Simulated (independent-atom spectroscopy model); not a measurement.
X-ray reflectivity of La₂O₃ / In₂O₃ / MgO

Simulated: specular X-ray reflectivity by Parratt recursion with Névot-Croce roughness and Henke factors; no beam divergence or background; θ is the grazing angle of incidence, not 2θ. Photon energy 8047.8 eV; layers from the top.

```tsv
layer	density (g/cm³)	thickness (nm)	roughness of its top (nm)
La₂O₃	6.43	34.5	0.98
In₂O₃	6.34	1.73	0.46
MgO	3.58	substrate	0.49
```

```tsv
θ (°)	log₁₀ R
0.08	-0.03
0.11	-0.05
0.14	-0.06
0.17	-0.08
0.2	-0.10
0.23	-0.12
0.26	-0.16
0.29	-0.22
0.32	-0.34
0.35	-0.65
0.38	-0.92
0.41	-1.28
0.44	-1.40
0.47	-1.59
0.5	-1.93
0.53	-1.88
0.56	-2.04
0.59	-2.43
0.62	-2.35
0.65	-2.37
0.68	-2.77
0.71	-2.88
0.74	-2.70
0.77	-2.91
0.8	-3.42
0.83	-3.18
0.86	-3.08
0.89	-3.46
0.92	-3.94
0.95	-3.47
0.98	-3.46
1.01	-4.03
1.04	-4.33
1.07	-3.77
1.1	-3.84
1.13	-4.63
1.16	-4.63
1.19	-4.06
1.22	-4.19
1.25	-5.21
1.28	-4.88
1.31	-4.35
1.34	-4.51
1.37	-5.59
1.4	-5.09
1.43	-4.63
1.46	-4.80
1.49	-5.69
1.52	-5.29
1.55	-4.90
1.58	-5.06
1.61	-5.72
1.64	-5.47
1.67	-5.16
1.7	-5.31
1.73	-5.78
1.76	-5.65
1.79	-5.42
1.82	-5.55
1.85	-5.90
```

The reflectivity stays below one half from 0.32° on. Away from its ends the grid shows 12 minima deeper than 0.02 in log₁₀ R, and log₁₀ R is -5.9 at 1.85°.
